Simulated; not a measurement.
In plane-wave PAW PBE, Be$_{5}$Au in the cubic phase (F-43m; Be on 16e, Be on 4c, Au on 4a) relaxes to a = 6.113 Å. Its formation energy from the elements is -0.092 eV/atom, with no fitted shifts.

Electronic character: metallic (no gap).

The workflow started from a Materials Project entry (that database holds measured and hypothetical structures alike); the Crystallography Open Database files this formula in space group No. 216, but the cells were not matched. Its standing as an ambient phase is unchecked. The cell was relaxed with PBE under the symmetry of its start; its stability against distortions is not shown here. The references are the lowest solids computed at this level, not always the standard phases. Spin–orbit coupling is left out wherever it is not named.

Potentials: the later of the program's two PAW sets.
